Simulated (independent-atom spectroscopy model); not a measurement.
**X-ray reflectivity of ZnSe / Hf / Si**

Calculated: specular X-ray reflectivity by Parratt recursion with Névot-Croce roughness and Henke factors; no beam divergence or background; θ is the grazing angle of incidence, not 2θ. Photon energy 8047.8 eV; layers from the top.

```csv
layer,density (g/cm³),thickness (nm),roughness of its top (nm)
ZnSe,5.11,14.3,0.71
Hf,12.67,2.01,0.67
Si,2.33,substrate,0.47
```

```csv
θ (°),log₁₀ R
0.1,-0.01
0.15,-0.02
0.2,-0.02
0.25,-0.05
0.3,-0.14
0.35,-0.59
0.4,-2.00
0.45,-1.05
0.5,-1.10
0.55,-1.52
0.6,-2.20
0.65,-1.92
0.7,-1.71
0.75,-1.80
0.8,-2.13
0.85,-2.58
0.9,-2.52
0.95,-2.33
1,-2.36
1.05,-2.59
1.1,-2.97
1.15,-3.13
1.2,-2.98
1.25,-2.94
1.3,-3.09
1.35,-3.41
1.4,-3.73
1.45,-3.69
1.5,-3.60
1.55,-3.67
1.6,-3.93
1.65,-4.31
1.7,-4.44
1.75,-4.32
1.8,-4.33
1.85,-4.53
1.9,-4.91
1.95,-5.15
2,-5.01
2.05,-4.95
```

The reflectivity stays below one half from 0.35° on. Away from its ends the grid shows 7 minima deeper than 0.02 in log₁₀ R, and log₁₀ R is -5.0 at 2.05°.
